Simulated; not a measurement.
Input file for the program:

Input:
```yaml
crystal:
  lattice:
    - [1.9064764034, 1.1007046647, 3.5922062189]
    - [-1.9064764034, 1.1007046647, 3.5922062189]
    - [0.0, -2.2014093295, 3.5922062189]
  atoms:
    - { symbol: As, position: [0.2264648692, 0.2264648692, 0.2264648692] }
    - { symbol: As, position: [0.7735351308, 0.7735351308, 0.7735351308] }
kpoints:
  mp_grid: { grid: [13, 13, 13] }
  band_path:
    path:
      - [[0.0, 0.0, 0.0], [0.5, 0.5, 0.5], [0.7707400354, 0.2292599646, 0.5]]  # Γ-T-H_2
      - [[0.5, -0.2292599646, 0.2292599646], [0.5, 0.0, 0.0], [0.0, 0.0, 0.0], [0.3646299823, -0.3646299823, 0.0]]  # H_0-L-Γ-S_0
      - [[0.6353700177, 0.0, 0.3646299823], [0.5, 0.0, 0.5], [0.0, 0.0, 0.0]]  # S_2-F-Γ
    npoints: 16
basis: { xc_grid: 2 }
hamiltonian:
  xc: pbe
  pseudopotentials: { paw: { folder: ./paw }, kind: paw }
scf:
  n_extra_bands: 8
  convergence: { dr2_threshold: 0.0000000001 }
  occupations: { method: gaussian, width: 0.05 }
checkpoint: { write: metal.run }
output:
  forces: true
  stress: true
  eigenvalues: true
  cutoff_correction: 700 eV
  dos:
    e_range: [-15.0, 12.0]
    de: 0.05
    nscf_kmesh: { grid: [20, 20, 20] }
    projected: { site_lists: { cell: [As] } }
```

Output (shortened):

```
Pseudopotential: As, paw, valence charge 15
Functional definition: PBE
Crystal: 2 atoms, lattice volume = 45.229 Å³
Basis set: ecut = 420 eV, 901 PW (Γ), exchange–correlation on 60×60×60 points (8 copies of the dense FFT grid, shifted against one another)
Bands: 23, of which v1, the nominal top of the filled ones, is band 15 counted from 1 (14 counted from 0)
Symmetry: 12 space group operations
Space group: R-3m (ITA 166), of the structure as read, at distance tolerance 3.6e-5 Å
k-points: 231 of 2197
SCF iter   1: F=—  HF=-9712.289533 eV  |F-HF|=—  |Δ(HF+E_count)|=         —  Δρ=2.28e-2  dr2=1.52e-1  ethr=3.10e-3  ⟨swp⟩=5.6  Hψ=24289  notcnv=0  defer=5
preconditioner: auto → none
SCF iter   2: F=—  HF=-9712.286759 eV  |F-HF|=—  |Δ(HF+E_count)|=   2.77e-3  Δρ=1.12e-2  dr2=3.56e-2  ethr=5.05e-4  ⟨swp⟩=2.0  Hψ=8281  notcnv=0  defer=717
SCF iter   3: F=—  HF=-9712.287478 eV  |F-HF|=—  |Δ(HF+E_count)|=   7.19e-4  Δρ=8.89e-4  dr2=4.12e-4  ethr=1.19e-4  ⟨swp⟩=2.0  Hψ=5722  notcnv=0  defer=718
SCF iter   4: F=—  HF=-9712.287230 eV  |F-HF|=—  |Δ(HF+E_count)|=   2.49e-4  Δρ=3.29e-4  dr2=1.62e-5  ethr=1.37e-6  ⟨swp⟩=2.0  Hψ=8060  notcnv=0  defer=718
SCF iter   5: F=—  HF=-9712.287237 eV  |F-HF|=—  |Δ(HF+E_count)|=   6.91e-6  Δρ=7.59e-5  dr2=2.98e-6  ethr=5.41e-8  ⟨swp⟩=3.0  Hψ=8080  notcnv=0  defer=718
SCF iter   6: F=—  HF=-9712.287236 eV  |F-HF|=—  |Δ(HF+E_count)|=   7.67e-7  Δρ=1.17e-5  dr2=5.28e-8  ethr=9.94e-9  ⟨swp⟩=3.0  Hψ=8057  notcnv=0  defer=718
SCF iter   7: F=—  HF=-9712.287236 eV  |F-HF|=—  |Δ(HF+E_count)|=   2.82e-8  Δρ=2.57e-6  dr2=1.71e-9  ethr=1.76e-10  ⟨swp⟩=2.0  Hψ=8060  notcnv=0  defer=718
SCF iter   8: F=-9712.287236 eV  HF=-9712.287236 eV  |F-HF|=8.00e-11  |Δ(HF+E_count)|=   2.47e-9  Δρ=3.67e-7  dr2=7.71e-11  ethr=1.00e-12  ⟨swp⟩=9.3  Hψ=24978  notcnv=0
the last iteration of the SCF fills more bands at one k-point than at another …
SCF 1 converged in 8 iterations: F = -9712.287236 eV  dr2 = 7.71e-11
NSCF: frozen V_eff on 115 k-points
NSCF: frozen V_eff on 781 k-points
SCF converged after 8 iterations
Free energy (F): -9712.287236 eV
Harris-Foulkes:  -9712.287236 eV  (|F-HF|=8.00e-11)
Internal energy: -9712.287214 eV  (E = F + TS)
E sigma→0 (E₀):  -9712.287225 eV
Entropy (-TS):   -0.000022 eV (-0.011 meV/atom)
Estimated correction to a cutoff of 700 eV: -0.001329 eV
Fermi energy:    9.531695 eV
--- Per-component energies (eV) ---
  E_band       = -502.516501
  E_kinetic    = 192.115231
  E_local      = -3956.891033  (includes V_loc(G=0)·N_el)
  E_nonlocal   = -785.851170
  E_hartree    = 2209.553540
  E_xc         = -139.862386
  E_vxc        = -146.186266  (∫ρ·V_xc dr)
  E_paw        = -4026.882305  (= ΣΔE_a)
  E_vpaw       = -224.809776  (= ΣTr[D̂ρ^β])
  E_aug_tail   = -0.000013  (compensation charges beyond the density's cutoff)
  E_ewald      = -3204.469078
  E_smearing   = -0.000022  (= −TS)
  E_closure    = 0.000000  (closes the sum)
  Σ components = -9712.287236   (vs F -9712.287236, Δ=0.00e0)
  [band-id]    e_kinetic+e_local+e_nonlocal+2·e_hartree+e_vxc+e_vpaw+e_augmentation_tail = -502.515946   (vs E_band -502.516501, Δ=5.54e-4)
--- Forces (eV/Å), atoms counted from 1 ---
  atom   1  As     0.00000000     0.00000000    -0.00309918
  atom   2  As     0.00000000     0.00000000     0.00309918
  max |Σ_I F_I| component: 1.16e-18 eV/Å
--- Stress (GPa, compression-positive) ---
       -0.003073       0.000000       0.000000
        0.000000      -0.003073       0.000000
        0.000000       0.000000      -0.001498
  P = ⅓ Tr σ = -0.0025 GPa (-0.025 kbar)
--- Band table (eV; the first three rows and the last of 231) ---
  k-point 0: bands = ["-26.7723", "-26.7723", "-26.7348", "-26.7348", "-26.7031", "-26.6749", "-26.6749", "-26.6609", "-26.6339", "-26.6339", "-5.1620", "3.3780", "7.0529", "7.5811", "7.5811", "11.1145", "12.2884", "12.2884", "16.4268", "16.4268", "16.7722", …
  k-point 1: bands = ["-26.7718", "-26.7708", "-26.7342", "-26.7336", "-26.7028", "-26.6756", "-26.6750", "-26.6619", "-26.6351", "-26.6346", "-5.0863", "3.1428", "7.0958", "7.4964", "7.5218", "11.2775", "12.1127", "12.2351", "15.8610", "16.3329", "16.3532", …
  k-point 2: bands = ["-26.7704", "-26.7665", "-26.7326", "-26.7304", "-26.7020", "-26.6777", "-26.6751", "-26.6649", "-26.6386", "-26.6365", "-4.8602", "2.5052", "6.9988", "7.3692", "7.5754", "11.2656", "11.8682", "12.0379", "15.2853", "15.9890", "16.4570", …
  k-point 230: bands = ["-26.7629", "-26.7618", "-26.7307", "-26.7302", "-26.6997", "-26.6771", "-26.6764", "-26.6643", "-26.6459", "-26.6451", "-3.9274", "-0.2848", "6.8354", "7.6386", "9.3754", "10.0807", "10.5739", "11.9096", "17.2312", "19.4507", …
```

Cost: roughly 40 core-seconds on shared cores.

Symmetry was held in the PBE relaxation. Scalar-relativistic: spin–orbit coupling is off unless named, which matters more the heavier the elements.

Potentials: the earlier of the program's two PAW sets.

The program is a plane-wave DFT code.
